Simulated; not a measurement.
The relaxed structure here is a generated cell of Os: the first start was made by a random draw of sites in a space group, and the end was not matched to a known phase here, so it may be hypothetical. Known forms of Os include space group No. 194.

The end point of a relaxation of Os. The numbers are results of r2SCAN (plane waves to 500 eV, PAW, scalar-relativistic), not measurements.

```cif
data_Os4
_chemical_formula_sum 'Os4'
_space_group_name_H-M_alt 'P 1'
_space_group_IT_number 1
_cell_length_a 5.47175
_cell_length_b 5.47175
_cell_length_c 2.64414
_cell_angle_alpha 90.000
_cell_angle_beta 90.000
_cell_angle_gamma 90.000
loop_
_space_group_symop_operation_xyz
  'x, y, z'
loop_
_atom_site_label
_atom_site_type_symbol
_atom_site_fract_x
_atom_site_fract_y
_atom_site_fract_z
_atom_site_occupancy
Os1 Os 0.30321 0.02340 0.90298 1
Os2 Os 0.69679 0.97660 0.40298 1
Os3 Os 0.02340 0.69679 0.65298 1
Os4 Os 0.97660 0.30321 0.15298 1
```

Find the space group and the Wyckoff positions (tolerance 0.01 Å).

Space group P4₁ (No. 76); a = 5.4717 Å, b = 5.4717 Å, c = 2.6441 Å, α = 90.00°, β = 90.00°, γ = 90.00°

| atom | site | symmetry | x | y | z |
|---|---|---|---|---|---|
| Os | 4a | 1 | 0.3032 | 0.0234 | 0.9030 |

Give the shortest distances between elements (the closest pairs, up to four, under 3.6 Å).

Os–Os 2.44 Å.

* **Volume per atom**: 19.79 Å³
* **Band gap**: zero (metallic)
* **Density of states at the Fermi level**: about 1.2 states/eV/atom (0.05 eV Fermi–Dirac broadening, 9×9×17 k-mesh)

The run was done without spin polarisation, so magnetic states were not tested.

The run could not lose the symmetry of its start, so the end can be a saddle point.
